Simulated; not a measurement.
A run. Input:

Input:
```yaml
crystal:
  lattice:
    - [0.0, 2.495496795, 2.495496795]
    - [2.495496795, 0.0, 2.495496795]
    - [2.495496795, 2.495496795, 0.0]
  atoms:
    - { symbol: Co, position: [0.0, 0.0, 0.0], spin: 1.72 }
    - { symbol: Co, position: [0.25, 0.25, 0.25], spin: 1.72 }
kpoints:
  mp_grid: { grid: [14, 14, 14] }
  band_path:
    path:
      - [[0.0, 0.0, 0.0], [0.5, 0.0, 0.5], [0.625, 0.25, 0.625]]  # Γ-X-U
      - [[0.375, 0.375, 0.75], [0.0, 0.0, 0.0], [0.5, 0.5, 0.5], [0.5, 0.25, 0.75], [0.5, 0.0, 0.5]]  # K-Γ-L-W-X
    npoints: 18
basis: { xc_grid: 2 }
hamiltonian:
  xc: pbesol
  pseudopotentials: { kind: paw }
magnetization: { spin_polarized: true }
scf:
  n_extra_bands: 10
  convergence: { dr2_threshold: 0.0000000001 }
  occupations: { method: gaussian, width: 0.1 }
checkpoint: { write: metal.run }
output:
  forces: true
  stress: true
  eigenvalues: true
  cutoff_correction: 700 eV
  dos:
    e_range: [-15.0, 12.0]
    de: 0.05
    nscf_kmesh: { grid: [21, 21, 21] }
    projected: { site_lists: { cell: [Co] } }
```

Output (shortened):

```
Pseudopotential: Co, paw, valence charge 17
Functional definition: PBEsol
Crystal: 2 atoms, lattice volume = 31.081 Å³
Basis set: ecut = 420 eV, 609 PW (Γ), exchange–correlation on 48×48×48 points (8 copies of the dense FFT grid, shifted against one another)
Bands: 27, of which v1, the nominal top of the filled ones, is band 17 counted from 1 (16 counted from 0)
Symmetry: 48 space group operations
Space group: Fd-3m (ITA 227), of the structure as read, at distance tolerance 3.1e-5 Å
k-points: 104 of 2744
Starting moments: Σ|m| = 3.44 μB on 2 of 2 sites
SCF iter   1: F=—  HF=-10181.814411 eV  |F-HF|=—  |Δ(HF+E_count)|=         —  Δρ=1.47e-1 (↑1.47e-1 ↓7.24e-2)  dr2=1.28e0  dr2_m=3.23e0  M=1.424 μB ∫|m|=1.441 μB  β_m=0.30  ethr=3.10e-3  ⟨swp⟩=5.8  Hψ=23512  notcnv=0  defer=9
Mixer restart at iter 1: flushing history
preconditioner: auto → Kerker (q_TF=auto, 2.769 Å⁻¹)
spin=Collinear: Kerker preconditioning applied to the charge; magnetization (m = ρ↑ − ρ↓) channel mixes plain (no charge-response kernel on spin).
SCF iter   2: F=—  HF=-10181.351973 eV  |F-HF|=—  |Δ(HF+E_count)|=   4.62e-1  Δρ=7.83e-2 (↑7.83e-2 ↓6.02e-2)  dr2=2.88e-1  dr2_m=1.31e0  M=3.503 μB ∫|m|=3.570 μB  β_m=0.25  ethr=3.10e-3  ⟨swp⟩=2.5  Hψ=9438  notcnv=0  defer=740
SCF iter   3: F=—  HF=-10181.722405 eV  |F-HF|=—  |Δ(HF+E_count)|=   3.70e-1  Δρ=6.30e-2 (↑6.30e-2 ↓4.99e-2)  dr2=2.40e-1  dr2_m=8.60e-1  M=3.493 μB ∫|m|=3.566 μB  β_m=0.10  ethr=8.47e-4  ⟨swp⟩=2.0  Hψ=6881  notcnv=0  defer=743
SCF iter   4: F=—  HF=-10181.676923 eV  |F-HF|=—  |Δ(HF+E_count)|=   4.55e-2  Δρ=5.09e-2 (↑4.52e-2 ↓5.09e-2)  dr2=1.65e-1  dr2_m=6.09e-1  M=3.500 μB ∫|m|=3.572 μB  β_m=0.20  ethr=7.05e-4  ⟨swp⟩=2.0  Hψ=6961  notcnv=0  defer=744
SCF iter   5: F=—  HF=-10182.279979 eV  |F-HF|=—  |Δ(HF+E_count)|=   6.03e-1  Δρ=3.29e-2 (↑3.29e-2 ↓2.66e-2)  dr2=1.63e-1  dr2_m=2.20e-1  M=3.502 μB ∫|m|=3.594 μB  β_m=0.21  ethr=4.84e-4  ⟨swp⟩=1.7  Hψ=6792  notcnv=0  defer=790
SCF iter   6: F=—  HF=-10182.853822 eV  |F-HF|=—  |Δ(HF+E_count)|=   5.74e-1  Δρ=1.97e-2 (↑1.97e-2 ↓1.57e-2)  dr2=6.75e-2  dr2_m=6.98e-2  M=3.498 μB ∫|m|=3.625 μB  β_m=0.79  ethr=4.79e-4  ⟨swp⟩=2.1  Hψ=9028  notcnv=0  defer=801
SCF iter   7: F=—  HF=-10183.177958 eV  |F-HF|=—  |Δ(HF+E_count)|=   3.24e-1  Δρ=7.00e-2 (↑7.00e-2 ↓5.65e-2)  dr2=3.37e-2  dr2_m=1.14e0  M=3.488 μB ∫|m|=3.673 μB  β_m=0.90  ethr=1.98e-4  ⟨swp⟩=2.4  Hψ=10053  notcnv=0  defer=808  recentre
SCF iter   8: F=—  HF=-10183.182255 eV  |F-HF|=—  |Δ(HF+E_count)|=   4.30e-3  Δρ=7.09e-2 (↑7.09e-2 ↓5.29e-2)  dr2=5.54e-2  dr2_m=1.09e0  M=3.481 μB ∫|m|=3.670 μB  β_m=0.95  ethr=9.90e-5  ⟨swp⟩=1.6  Hψ=6685  notcnv=0  defer=802
SCF iter  18: F=-10183.088149 eV  HF=-10183.088149 eV  |F-HF|=7.28e-12  |Δ(HF+E_count)|=  3.64e-12  Δρ=1.25e-7 (↑6.35e-8 ↓1.25e-7)  dr2=6.24e-12  dr2_m=3.13e-13  M=3.372 μB ∫|m|=3.546 μB  ethr=1.00e-12  ⟨swp⟩=7.1  Hψ=24180  notcnv=0
SCF 1 converged in 18 iterations: F = -10183.088149 eV  dr2 = 6.24e-12
NSCF: frozen V_eff on 110 k-points
NSCF: frozen V_eff on 286 k-points
SCF converged after 18 iterations
Magnetization: 3.3720 μB (18.6860 up, 15.3140 down)
Absolute magnetization: 3.5471 μB (∫|ρ↑−ρ↓|, with the PAW one-centre terms)
Spin contamination: 0.0553 ħ² per cell (⟨S²⟩ above its minimum at these occupations)
Per-site moments (μB) at R_I (Å): [(1.6845989917294326, 0.8914799930572173), (1.6845989917294322, 0.8914799930572173)]
Free energy (F): -10183.088149 eV
Harris-Foulkes:  -10183.088149 eV  (|F-HF|=7.28e-12)
Internal energy: -10183.077299 eV  (E = F + TS)
E sigma→0 (E₀):  -10183.082724 eV
Entropy (-TS):   -0.010850 eV (-5.425 meV/atom)
Estimated correction to a cutoff of 700 eV: -0.007546 eV
Fermi energy:    11.480287 eV
--- Per-component energies (eV) ---
  E_band       = -721.437421
  E_kinetic    = 909.914416
  E_local      = -7316.173002  (includes V_loc(G=0)·N_el)
  E_nonlocal   = 921.079919
  E_hartree    = 3079.657172
  E_xc         = -312.267041
  E_vxc        = -404.728781  (∫ρ·V_xc dr)
  E_paw        = -2974.145853  (= ΣΔE_a)
  E_vpaw       = -990.844698  (= ΣTr[D̂ρ^β])
  E_aug_tail   = 0.000112  (compensation charges beyond the density's cutoff)
  E_ewald      = -4491.519859
  E_core_change = 0.376838  (= ΣΔE_core)
  E_smearing   = -0.010850  (= −TS)
  E_closure    = 0.000000  (closes the sum)
  Σ components = -10183.088149   (vs F -10183.088149, Δ=0.00e0)
  [band-id]    e_kinetic+e_local+e_nonlocal+2·e_hartree+e_vxc+e_vpaw+e_augmentation_tail = -721.437691   (vs E_band -721.437421, Δ=-2.70e-4)
--- Forces (eV/Å), atoms counted from 1 ---
  atom   1  Co     0.00000000     0.00000000     0.00000000
  atom   2  Co     0.00000000     0.00000000     0.00000000
  max |Σ_I F_I| component: 6.94e-18 eV/Å
--- Stress (GPa, compression-positive) ---
        0.000066       0.000000       0.000000
        0.000000       0.000066       0.000000
        0.000000       0.000000       0.000066
  P = ⅓ Tr σ = 0.0001 GPa (0.001 kbar)
--- Band table (eV; the first three rows and the last of 208) ---
  k-point 0 ↑: bands = ["-84.1407", "-83.9342", "-47.6395", "-47.6395", "-47.6395", "-47.2911", "-47.2911", "-47.2911", "4.7196", "8.0163", "8.0163", "8.2434", "8.2434", "8.2434", "9.9201", "9.9201", "9.9201", "10.9966", "10.9966", "24.0870", "24.0870", …
  k-point 1 ↑: bands = ["-84.1387", "-83.9361", "-47.6414", "-47.6414", "-47.6389", "-47.2920", "-47.2891", "-47.2891", "4.8169", "7.9722", "7.9722", "8.2477", "8.3090", "8.3090", "9.8844", "9.9117", "9.9117", "10.9997", "10.9997", "22.1718", "23.3653", …
  k-point 2 ↑: bands = ["-84.1330", "-83.9416", "-47.6468", "-47.6468", "-47.6373", "-47.2946", "-47.2838", "-47.2838", "5.1041", "7.9136", "7.9136", "8.2640", "8.4217", "8.4217", "9.7835", "9.8985", "9.8985", "11.0056", "11.0056", "20.0137", "22.6020", …
  k-point 103 ↓: bands = ["-81.9889", "-81.9889", "-45.7334", "-45.7334", "-45.4728", "-45.4728", "-45.2085", "-45.2085", "8.8256", "8.8256", "9.8435", "9.8435", "10.4699", "10.4699", "10.9650", "10.9650", "13.1018", "13.1018", "14.2890", "14.2890", …
```

Cost: about 50 core-seconds (a rough figure) on shared cores.

The start of the workflow was typed in or built on a structure type; the Crystallography Open Database copy checked does not list it. It is not the phase usual at ambient conditions (space group No. 194). The PBEsol relaxation kept the symmetry of its start. At this level the phase is mechanically unstable. The final state is ferromagnetic, chosen from 4 collinear starts compared on coarse meshes (ties went to the first, and starts can fall back to one state), not a proven ground state.

Potentials: the later of the program's two PAW sets.

The program is a plane-wave DFT code.
